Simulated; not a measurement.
Given:

SrSnO3:
```cif
data_O3SnSr
_chemical_formula_sum 'Sr1 Sn1 O3'
_space_group_name_H-M_alt 'Pm-3m'
_space_group_IT_number 221
_space_group_name_Hall '-P 4 2 3'
_cell_length_a 4.05867
_cell_length_b 4.05867
_cell_length_c 4.05867
_cell_angle_alpha 90.000
_cell_angle_beta 90.000
_cell_angle_gamma 90.000
loop_
_atom_site_label
_atom_site_type_symbol
_atom_site_symmetry_multiplicity
_atom_site_Wyckoff_symbol
_atom_site_fract_x
_atom_site_fract_y
_atom_site_fract_z
_atom_site_occupancy
Sr1 Sr 1 a 0.00000 0.00000 0.00000 1
Sn1 Sn 1 b 0.50000 0.50000 0.50000 1
O1 O 3 c 0.00000 0.50000 0.50000 1
```

This is the PBEsol-relaxed structure.

### Question
All from PBEsol in a plane-wave PAW code, unless another level is named. Give the electron effective mass.

### Answer
0.20 mₑ (isotropic).

### Question
What about the formation energy from the elements (no fitted shifts)?

### Answer
-2.23 eV/atom.

### Question
Give the conduction-band minimum.

### Answer
at Γ.

### Question
Give the weight of the valence-edge state by species (Voronoi cells).

### Answer
O 99 %.

### Question
And the weight of the conduction-edge state by species (Voronoi cells)?

### Answer
Sn 54 %, O 45 %.

The cell is a constructed one: a structure type filled with these elements; the Crystallography Open Database files this formula in space group No. 221, but the cells were not matched. Its standing as an ambient phase is unchecked. The PBEsol relaxation kept the symmetry of its start. At this level the phase is dynamically unstable (imaginary phonons). The references are the lowest solids computed at this level, not always the standard phases (solids in place of the gases). Spin–orbit coupling is left out wherever it is not named.

Potentials: the later of the program's two PAW sets.

Edges and masses are those of Kohn–Sham bands, whose gap is no quasiparticle gap.
